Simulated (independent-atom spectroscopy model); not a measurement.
**X-ray reflectivity of MgO / AlAs / VO₂ / Nb / Si**

Calculated: specular X-ray reflectivity by Parratt recursion with Névot-Croce roughness and Henke factors; no beam divergence or background; θ is the grazing angle of incidence, not 2θ. Photon energy 6930.3 eV; layers from the top.

```
layer  density (g/cm³)  thickness (nm)  roughness of its top (nm)
  MgO             3.32            4.55                       0.73
 AlAs             3.65             4.7                       0.42
  VO₂             4.42            15.4                       0.63
   Nb             7.75            5.27                       0.76
   Si             2.33       substrate                       0.43
```

| θ (°) | log₁₀ R |
| --- | --- |
| 0.09 | -0.01 |
| 0.13 | -0.01 |
| 0.17 | -0.01 |
| 0.21 | -0.02 |
| 0.25 | -0.03 |
| 0.29 | -0.05 |
| 0.33 | -0.16 |
| 0.37 | -1.19 |
| 0.41 | -0.83 |
| 0.45 | -1.11 |
| 0.49 | -1.40 |
| 0.53 | -1.03 |
| 0.57 | -1.23 |
| 0.61 | -2.07 |
| 0.65 | -1.86 |
| 0.69 | -1.56 |
| 0.73 | -1.77 |
| 0.77 | -2.49 |
| 0.81 | -2.71 |
| 0.85 | -2.39 |
| 0.89 | -2.63 |
| 0.93 | -3.59 |
| 0.97 | -3.28 |
| 1.01 | -3.02 |
| 1.05 | -3.50 |
| 1.09 | -4.38 |
| 1.13 | -3.26 |
| 1.17 | -3.15 |
| 1.21 | -3.60 |
| 1.25 | -4.47 |
| 1.29 | -3.48 |
| 1.33 | -3.29 |
| 1.37 | -3.51 |
| 1.41 | -3.88 |
| 1.45 | -3.65 |
| 1.49 | -3.51 |
| 1.53 | -3.71 |
| 1.57 | -4.20 |
| 1.61 | -4.04 |
| 1.65 | -3.77 |
| 1.69 | -3.85 |
| 1.73 | -4.32 |
| 1.77 | -4.87 |
| 1.81 | -4.40 |
| 1.85 | -4.31 |
| 1.89 | -4.61 |
| 1.93 | -5.04 |
| 1.97 | -4.83 |
| 2.01 | -4.76 |
| 2.05 | -5.03 |
| 2.09 | -5.13 |
| 2.13 | -4.83 |
| 2.17 | -4.76 |
| 2.21 | -4.99 |
| 2.25 | -5.28 |
| 2.29 | -5.07 |
| 2.33 | -4.91 |
| 2.37 | -4.99 |
| 2.41 | -5.22 |
| 2.45 | -5.28 |

The reflectivity stays below one half from 0.37° on. Away from its ends the grid shows 13 minima deeper than 0.02 in log₁₀ R, and log₁₀ R is -5.3 at 2.45°.
